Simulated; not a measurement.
A run. Input:

Input:
```yaml
crystal:
  lattice:
    - [0.0, 2.659856735, 2.659856735]
    - [2.659856735, 0.0, 2.659856735]
    - [2.659856735, 2.659856735, 0.0]
  atoms:
    - { symbol: Ag, position: [0.0, 0.0, 0.0] }
    - { symbol: Al, position: [0.5, 0.5, 0.5] }
kpoints:
  mp_grid: { grid: [28, 28, 28] }
hamiltonian:
  xc: pbesol
  pseudopotentials: { paw: { folder: ./paw }, kind: paw }
scf:
  occupations: { method: fermi_dirac, width: 0.1 }
elastic: { mode: relaxed_ion, stencil: two_point, amplitude: 0.005, f_tol: 0.0005 }
```

Output (shortened):

```
Pseudopotential: Ag, paw, valence charge 19
Pseudopotential: Al, paw, valence charge 3
Functional definition: PBEsol
Crystal: 2 atoms, lattice volume = 37.636 Å³
Basis set: ecut = 420 eV, 725 PW (Γ), exchange–correlation on 54×54×54 points (8 copies of the dense FFT grid, shifted against one another)
Bands: 15, of which v1, the nominal top of the filled ones, is band 11 counted from 1 (10 counted from 0)
Symmetry: 48 space group operations
Space group: Fm-3m (ITA 225), of the structure as read, at distance tolerance 3.4e-5 Å
k-points: 624 of 21952
SCF iter   1: F=—  HF=-8047.250179 eV  |F-HF|=—  |Δ(HF+E_count)|=         —  Δρ=9.28e-2  dr2=3.91e0  ethr=3.10e-3  ⟨swp⟩=4.2  Hψ=43241  notcnv=0
preconditioner: auto → Kerker (q_TF=auto, 2.495 Å⁻¹)
SCF iter   2: F=—  HF=-8046.388838 eV  |F-HF|=—  |Δ(HF+E_count)|=   8.61e-1  Δρ=2.25e-2  dr2=1.13e-1  ethr=3.10e-3  ⟨swp⟩=2.1  Hψ=23101  notcnv=0  defer=24
SCF iter   3: F=—  HF=-8046.358106 eV  |F-HF|=—  |Δ(HF+E_count)|=   3.07e-2  Δρ=1.20e-2  dr2=4.01e-2  ethr=5.15e-4  ⟨swp⟩=1.2  Hψ=14478  notcnv=0  defer=24
SCF iter   4: F=—  HF=-8046.347837 eV  |F-HF|=—  |Δ(HF+E_count)|=   1.03e-2  Δρ=2.23e-3  dr2=1.93e-3  ethr=1.82e-4  ⟨swp⟩=2.2  Hψ=16338  notcnv=0  defer=24
SCF iter   5: F=—  HF=-8046.347304 eV  |F-HF|=—  |Δ(HF+E_count)|=   5.33e-4  Δρ=4.70e-4  dr2=1.10e-4  ethr=8.77e-6  ⟨swp⟩=1.7  Hψ=13384  notcnv=0  defer=29
SCF iter   6: F=—  HF=-8046.347274 eV  |F-HF|=—  |Δ(HF+E_count)|=   2.96e-5  Δρ=1.05e-4  dr2=3.87e-6  ethr=5.02e-7  ⟨swp⟩=2.0  Hψ=12203  notcnv=0  defer=29
SCF iter   7: F=—  HF=-8046.347271 eV  |F-HF|=—  |Δ(HF+E_count)|=   3.07e-6  Δρ=1.25e-5  dr2=4.34e-8  ethr=1.76e-8  ⟨swp⟩=2.1  Hψ=12690  notcnv=0  defer=29
SCF iter   8: F=—  HF=-8046.347273 eV  |F-HF|=—  |Δ(HF+E_count)|=   1.16e-6  Δρ=1.79e-6  dr2=9.58e-10  ethr=1.97e-10  ⟨swp⟩=2.2  Hψ=13028  notcnv=0  defer=29
SCF iter  11: F=-8046.347273 eV  HF=-8046.347273 eV  |F-HF|=1.82e-12  |Δ(HF+E_count)|=    0.00e0  Δρ=3.41e-9  dr2=2.39e-15  ethr=1.00e-12  ⟨swp⟩=4.2  Hψ=29082  notcnv=0
SCF 1 converged in 11 iterations: F = -8046.347273 eV  dr2 = 2.39e-15
Crystal: 2 atoms, lattice volume = 37.448 Å³
Symmetry: 16 space group operations
k-points: 1639 of 21952
iter 1 solved again at ethr=1.03e-6 eV; its pass at ethr=3.10e-3 eV (dr2=2.26e-4 eV) is discarded
SCF iter   1: F=—  HF=-8046.346842 eV  |F-HF|=—  |Δ(HF+E_count)|=         —  Δρ=7.57e-4  dr2=2.81e-4  ethr=1.03e-6  ⟨swp⟩=2.0  Hψ=146192  notcnv=0  defer=1
preconditioner: auto → Kerker (q_TF=auto, 2.497 Å⁻¹)
SCF iter   2: F=—  HF=-8046.346782 eV  |F-HF|=—  |Δ(HF+E_count)|=   5.94e-5  Δρ=3.48e-4  dr2=4.80e-5  ethr=1.03e-6  ⟨swp⟩=2.4  Hψ=37794  notcnv=0  defer=1
SCF iter   3: F=—  HF=-8046.346771 eV  |F-HF|=—  |Δ(HF+E_count)|=   1.16e-5  Δρ=1.59e-4  dr2=1.25e-5  ethr=2.18e-7  ⟨swp⟩=1.0  Hψ=24523  notcnv=0  defer=1
SCF iter   4: F=—  HF=-8046.346762 eV  |F-HF|=—  |Δ(HF+E_count)|=   8.83e-6  Δρ=3.82e-5  dr2=6.02e-7  ethr=5.67e-8  ⟨swp⟩=2.4  Hψ=34671  notcnv=0  defer=2
SCF iter   5: F=—  HF=-8046.346763 eV  |F-HF|=—  |Δ(HF+E_count)|=   1.15e-6  Δρ=1.03e-5  dr2=2.81e-8  ethr=2.74e-9  ⟨swp⟩=2.2  Hψ=36790  notcnv=0  defer=2
SCF iter   6: F=—  HF=-8046.346763 eV  |F-HF|=—  |Δ(HF+E_count)|=   2.24e-9  Δρ=1.35e-6  dr2=6.19e-10  ethr=1.28e-10  ⟨swp⟩=2.1  Hψ=40899  notcnv=0  defer=2
SCF iter   7: F=—  HF=-8046.346763 eV  |F-HF|=—  |Δ(HF+E_count)|=  1.46e-11  Δρ=2.18e-7  dr2=1.58e-11  ethr=2.81e-12  ⟨swp⟩=2.3  Hψ=35519  notcnv=0  defer=2
SCF iter   8: F=—  HF=-8046.346763 eV  |F-HF|=—  |Δ(HF+E_count)|=  9.09e-13  Δρ=4.09e-8  dr2=6.94e-13  ethr=7.18e-14 (applied; sched 1.00e-12)  ⟨swp⟩=1.7  Hψ=32483  notcnv=0  defer=62
SCF iter   9: F=-8046.346763 eV  HF=-8046.346763 eV  |F-HF|=0.00e0  |Δ(HF+E_count)|=  1.82e-12  Δρ=7.37e-9  dr2=2.69e-14  ethr=1.00e-12  ⟨swp⟩=4.0  Hψ=79173  notcnv=0
SCF 2 converged in 9 iterations: F = -8046.346763 eV  dr2 = 2.69e-14
Crystal: 2 atoms, lattice volume = 37.824 Å³
iter 1 solved again at ethr=3.13e-10 eV; its pass at ethr=3.10e-3 eV (dr2=6.90e-8 eV) is discarded
SCF iter   1: F=—  HF=-8046.346954 eV  |F-HF|=—  |Δ(HF+E_count)|=         —  Δρ=5.35e-5  dr2=7.93e-8  ethr=3.13e-10  ⟨swp⟩=2.3  Hψ=146672  notcnv=0
preconditioner: auto → Kerker (q_TF=auto, 2.493 Å⁻¹)
SCF iter   2: F=—  HF=-8046.346955 eV  |F-HF|=—  |Δ(HF+E_count)|=   5.83e-7  Δρ=2.72e-5  dr2=2.03e-8  ethr=3.13e-10  ⟨swp⟩=1.8  Hψ=32848  notcnv=0
SCF iter   3: F=—  HF=-8046.346955 eV  |F-HF|=—  |Δ(HF+E_count)|=   1.38e-7  Δρ=3.77e-6  dr2=3.00e-9  ethr=9.21e-11  ⟨swp⟩=1.0  Hψ=24523  notcnv=0
SCF iter   4: F=—  HF=-8046.346955 eV  |F-HF|=—  |Δ(HF+E_count)|=  5.85e-10  Δρ=1.67e-6  dr2=2.58e-10  ethr=1.36e-11  ⟨swp⟩=2.6  Hψ=36400  notcnv=0
SCF iter   5: F=—  HF=-8046.346955 eV  |F-HF|=—  |Δ(HF+E_count)|=  3.97e-10  Δρ=1.52e-7  dr2=6.22e-12  ethr=1.17e-12  ⟨swp⟩=2.6  Hψ=40686  notcnv=0
SCF iter   6: F=—  HF=-8046.346955 eV  |F-HF|=—  |Δ(HF+E_count)|=  9.09e-13  Δρ=2.48e-8  dr2=2.12e-13  ethr=2.83e-14 (applied; sched 1.00e-12)  ⟨swp⟩=2.6  Hψ=43296  notcnv=0  defer=61
SCF iter   7: F=-8046.346955 eV  HF=-8046.346955 eV  |F-HF|=9.09e-13  |Δ(HF+E_count)|=  2.73e-12  Δρ=4.59e-9  dr2=7.21e-15  ethr=1.00e-12  ⟨swp⟩=3.7  Hψ=70277  notcnv=0
SCF 3 converged in 7 iterations: F = -8046.346955 eV  dr2 = 7.21e-15
Crystal: 2 atoms, lattice volume = 37.636 Å³
Symmetry: 8 space group operations
k-points: 3060 of 21952
iter 1 solved again at ethr=1.70e-7 eV; its pass at ethr=3.10e-3 eV (dr2=3.75e-5 eV) is discarded
SCF iter   1: F=—  HF=-8046.347318 eV  |F-HF|=—  |Δ(HF+E_count)|=         —  Δρ=1.73e-4  dr2=7.32e-6  ethr=1.70e-7  ⟨swp⟩=2.0  Hψ=269160  notcnv=0  defer=8
preconditioner: auto → Kerker (q_TF=auto, 2.495 Å⁻¹)
SCF iter   2: F=—  HF=-8046.347322 eV  |F-HF|=—  |Δ(HF+E_count)|=   3.68e-6  Δρ=1.08e-4  dr2=2.95e-6  ethr=3.33e-8  ⟨swp⟩=1.0  Hψ=45800  notcnv=0  defer=8
SCF iter   3: F=—  HF=-8046.347317 eV  |F-HF|=—  |Δ(HF+E_count)|=   4.69e-6  Δρ=9.93e-6  dr2=2.52e-8  ethr=1.34e-8  ⟨swp⟩=1.0  Hψ=46001  notcnv=0  defer=8
SCF iter   4: F=—  HF=-8046.347317 eV  |F-HF|=—  |Δ(HF+E_count)|=   2.76e-7  Δρ=2.13e-6  dr2=1.01e-9  ethr=1.15e-10  ⟨swp⟩=2.1  Hψ=76845  notcnv=0  defer=8
SCF iter   5: F=—  HF=-8046.347317 eV  |F-HF|=—  |Δ(HF+E_count)|=  1.86e-10  Δρ=4.93e-7  dr2=1.02e-10  ethr=4.59e-12  ⟨swp⟩=2.1  Hψ=68182  notcnv=0  defer=8
SCF iter   6: F=—  HF=-8046.347317 eV  |F-HF|=—  |Δ(HF+E_count)|=  6.37e-12  Δρ=1.56e-7  dr2=8.86e-12  ethr=4.62e-13 (applied; sched 1.00e-12)  ⟨swp⟩=2.5  Hψ=67051  notcnv=0  defer=55
SCF iter   7: F=—  HF=-8046.347317 eV  |F-HF|=—  |Δ(HF+E_count)|=  2.73e-12  Δρ=1.13e-7  dr2=3.99e-12  ethr=4.03e-14 (applied; sched 1.00e-12)  ⟨swp⟩=2.0  Hψ=76435  notcnv=0  defer=100
SCF iter   8: F=-8046.347317 eV  HF=-8046.347317 eV  |F-HF|=9.09e-13  |Δ(HF+E_count)|=  1.82e-12  Δρ=1.90e-8  dr2=9.22e-14  ethr=1.00e-12  ⟨swp⟩=3.0  Hψ=203731  notcnv=0
SCF 4 converged in 8 iterations: F = -8046.347317 eV  dr2 = 9.22e-14
Crystal: 2 atoms, lattice volume = 37.636 Å³
iter 1 solved again at ethr=2.77e-11 eV; its pass at ethr=3.10e-3 eV (dr2=6.09e-9 eV) is discarded
SCF iter   1: F=—  HF=-8046.347317 eV  |F-HF|=—  |Δ(HF+E_count)|=         —  Δρ=2.61e-5  dr2=5.97e-9  ethr=2.77e-11  ⟨swp⟩=2.7  Hψ=281845  notcnv=0  defer=1
preconditioner: auto → Kerker (q_TF=auto, 2.495 Å⁻¹)
SCF iter   2: F=—  HF=-8046.347317 eV  |F-HF|=—  |Δ(HF+E_count)|=   1.89e-7  Δρ=1.33e-5  dr2=1.70e-9  ethr=2.72e-11  ⟨swp⟩=1.0  Hψ=45800  notcnv=0  defer=1
SCF iter   3: F=—  HF=-8046.347317 eV  |F-HF|=—  |Δ(HF+E_count)|=   2.55e-8  Δρ=3.37e-7  dr2=3.69e-11  ethr=7.71e-12  ⟨swp⟩=1.0  Hψ=45800  notcnv=0  defer=1
SCF iter   4: F=—  HF=-8046.347317 eV  |F-HF|=—  |Δ(HF+E_count)|=  5.46e-12  Δρ=1.63e-7  dr2=9.44e-12  ethr=1.68e-13 (applied; sched 1.00e-12)  ⟨swp⟩=2.6  Hψ=81695  notcnv=0  defer=99
SCF iter   5: F=—  HF=-8046.347317 eV  |F-HF|=—  |Δ(HF+E_count)|=  3.64e-12  Δρ=6.76e-8  dr2=1.62e-12  ethr=4.29e-14 (applied; sched 1.00e-12)  ⟨swp⟩=1.1  Hψ=47081  notcnv=0  defer=100
SCF iter   6: F=—  HF=-8046.347317 eV  |F-HF|=—  |Δ(HF+E_count)|=  3.64e-12  Δρ=1.76e-8  dr2=1.13e-13  ethr=7.35e-15 (applied; sched 1.00e-12)  ⟨swp⟩=1.3  Hψ=51141  notcnv=0  defer=100
SCF iter   7: F=-8046.347317 eV  HF=-8046.347317 eV  |F-HF|=0.00e0  |Δ(HF+E_count)|=  1.82e-12  Δρ=2.30e-9  dr2=1.58e-15  ethr=1.00e-12  ⟨swp⟩=4.0  Hψ=135934  notcnv=0
SCF 5 converged in 7 iterations: F = -8046.347317 eV  dr2 = 1.58e-15
SCF converged after 11 iterations
Free energy (F): -8046.347273 eV
Harris-Foulkes:  -8046.347273 eV  (|F-HF|=1.82e-12)
Internal energy: -8046.321231 eV  (E = F + TS)
E sigma→0 (E₀):  -8046.334252 eV
Entropy (-TS):   -0.026042 eV (-13.021 meV/atom)
Fermi energy:    11.032027 eV
--- Per-component energies (eV) ---
  E_band       = -350.015998
  E_kinetic    = 488.957968
  E_local      = -3002.719851  (includes V_loc(G=0)·N_el)
  E_nonlocal   = 43.869724
  E_hartree    = 1426.410346
  E_xc         = -195.119723
  E_vxc        = -229.808428  (∫ρ·V_xc dr)
  E_paw        = -4343.981353  (= ΣΔE_a)
  E_vpaw       = -503.136449  (= ΣTr[D̂ρ^β])
  E_aug_tail   = 0.000348  (compensation charges beyond the density's cutoff)
  E_ewald      = -2464.080568
  E_core_change = 0.341879  (= ΣΔE_core)
  E_smearing   = -0.026042  (= −TS)
  E_closure    =  0.000000  (closes the sum)
  Σ components = -8046.347273   (vs F -8046.347273, Δ=0.00e0)
  [band-id]    e_kinetic+e_local+e_nonlocal+2·e_hartree+e_vxc+e_vpaw+e_augmentation_tail = -350.015996   (vs E_band -350.015998, Δ=1.82e-6)
--- Forces (eV/Å), atoms counted from 1 ---
  atom   1  Ag     0.00000000     0.00000000     0.00000000
  atom   2  Al     0.00000000     0.00000000     0.00000000
  max |Σ_I F_I| component: 0.0 eV/Å
--- Stress (GPa, compression-positive) ---
        0.074425       0.000000       0.000000
        0.000000       0.074425       0.000000
        0.000000       0.000000       0.074425
  P = ⅓ Tr σ = 0.0744 GPa (0.744 kbar)
--- Band table (eV; the first three rows and the last of 624) ---
  k-point 0: bands = ["-81.8113", "-45.2854", "-45.2854", "-45.2854", "1.8891", "5.5560", "5.5560", "5.5970", "5.5970", "5.5970", "15.5509", "15.5509", "15.5509", "20.3227", "20.3227"]
  k-point 1: bands = ["-81.8113", "-45.2854", "-45.2854", "-45.2854", "1.9104", "5.5529", "5.5529", "5.5938", "5.6012", "5.6012", "15.4120", "15.5561", "15.5561", "19.8977", "20.3364"]
  k-point 2: bands = ["-81.8113", "-45.2856", "-45.2854", "-45.2854", "1.9743", "5.5416", "5.5416", "5.5844", "5.6159", "5.6159", "15.0275", "15.5717", "15.5717", "19.4991", "20.3689"]
  k-point 623: bands = ["-81.8111", "-45.2890", "-45.2890", "-45.2876", "4.2628", "5.4576", "5.4781", "5.4781", "6.2448", "9.3781", "9.6936", "9.6936", "9.8210", "19.6253", "20.0409"]
--- Elastic constants: 2 strain directions × 2 members + reference (group order 48) ---
  dense FFT box of the reference and of every strained cell: 27×27×27
  strains applied: 11, 23; error gains: componentwise 1.00 (the most a stress slope's error grows in a printed constant), spectral 1.73 (1 for all six strains …
  C = ∂σ_k/∂η_j (tension-positive GPa; Voigt order 11 22 33 23 13 12):
       141.102     44.450     44.450      0.000      0.000      0.000
        44.450    141.102     44.450      0.000      0.000      0.000
        44.450     44.450    141.102      0.000      0.000      0.000
         0.000      0.000      0.000    -14.847      0.000      0.000
         0.000      0.000      0.000      0.000    -14.847      0.000
         0.000      0.000      0.000      0.000      0.000    -14.847
  reference stress σ⁰ (GPa):     -0.074     -0.074     -0.074      0.000      0.000      0.000
  C* (energy form; C + prestress term) asymmetry max|C*_kj − C*_jk| = 1.421e-14 GPa — a small one proves nothing (zero by symmetry where the batch's group is …
  moduli (Voigt/Reuss/Hill, GPa): K = 76.67/76.67/76.67   G = 10.42/-31.12/-10.35   E = -32.50   ν = 0.571
  mechanically stable: NO (min eigenvalue of sym C = -14.85 GPa)
  where every solve meets its electron count the energy-path curvature estimates C_jj along a normal strain and C_jj − ¼(σ⁰_aa + σ⁰_bb) along a shear (ab), of …
  strain η (Voigt 11):  stress-route row diagonal C_11 = 141.10 GPa, energy-path curvature d²(F+E_count+ΔE)/dδ²/Ω₀ = 141.06 GPa
         δ    σ_11 (GPa)             F (eV)   n_scf  n_hpsi   n_pw
    -5.000e-3      -0.8031       -8046.3467629       9  488366    750   relax 0 steps, max|allowed force component| 0.0 eV/Å
     5.000e-3       0.6079       -8046.3469547       7  415146    755   relax 0 steps, max|allowed force component| 0.0 eV/Å
  strain η (Voigt 23):  stress-route row diagonal C_44 = -14.85 GPa, energy-path curvature d²(F+E_count+ΔE)/dδ²/Ω₀ = -14.82 GPa
         δ    σ_23 (GPa)             F (eV)   n_scf  n_hpsi   n_pw
    -5.000e-3       0.0742       -8046.3473169       8  891267    754   relax 0 steps, max|allowed force component| 0.0 eV/Å
     5.000e-3      -0.0742       -8046.3473169       7  727362    754   relax 0 steps, max|allowed force component| 0.00e0 eV/Å
```

Cost: very roughly 10 core-minutes on shared cores.

The start of the workflow was typed in or built on a structure type; neither database checked (COD, Materials Project) lists it. Whether it is the stable phase at ambient conditions was not checked. The cell was relaxed with PBEsol under the symmetry of its start. At this level the phase is mechanically unstable. No spin polarisation was allowed. The volume moved by 18 % from the start of the relaxation. Its formation energy is positive at this level, so the cell may be metastable or incomplete. As this level gives no gap, shear constants depend on the k-mesh and smearing (Fermi–Dirac, 0.1 eV here). Spin–orbit coupling is left out wherever it is not named.

Potentials: the earlier of the program's two PAW sets. The files were generated under PBE; for other functionals the program regenerates the frozen cores, and for LDA and PBEsol the local potential too.

The program is a plane-wave DFT code.
